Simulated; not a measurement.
ZrO2:
```
ZrO2
1.0
    5.25689     0.00000     0.00000
    0.00000     5.05007     0.00000
    0.00000     0.00000     5.07055
Zr O
4 8
Direct
  0.03127   0.73283   0.74733
  0.96873   0.26717   0.24733
  0.46873   0.73283   0.24733
  0.53127   0.26717   0.74733
  0.23185   0.46189   0.50008
  0.76815   0.53811   0.00008
  0.26815   0.46189   0.00008
  0.73185   0.53811   0.50008
  0.36714   0.93005   0.60860
  0.63286   0.06995   0.10860
  0.13286   0.93005   0.10860
  0.86714   0.06995   0.60860
```

Relaxed with PBEsol.

Decompose the optical modes at the zone centre into irreducible representations, and say which are infrared and Raman allowed.

Point group mm2: Γ_opt = 8A1 + 9A2 + 8B1 + 8B2. Infrared: A1, B1, B2. Raman: A1, A2, B1, B2.

Assign frequencies (DFPT, plane-wave PAW PBEsol; without the LO–TO term).

A1 123, A2 166, B1 166, A2 183, A1 183, B2 184, A2 192, B2 229, B1 252, A1 291, B1 293, A2 299, B2 304, A1 321, B2 330, B1 337, A1 351, A1 371, B1 387, A2 387, B2 388, A1 442, B1 456, A2 460, B2 497, B2 529, A2 553, A1 559, B1 603, A2 623, A2 654, B1 667, B2 711 cm⁻¹.

Subscripts of B labels follow the axes of the standard setting.

Space group Pca2_1. The cell was relaxed with PBEsol under the symmetry of its start. No spin polarisation was allowed.

Potentials: the earlier of the program's two PAW sets. The files were generated under PBE; for other functionals the program regenerates the frozen cores, and for LDA and PBEsol the local potential too.
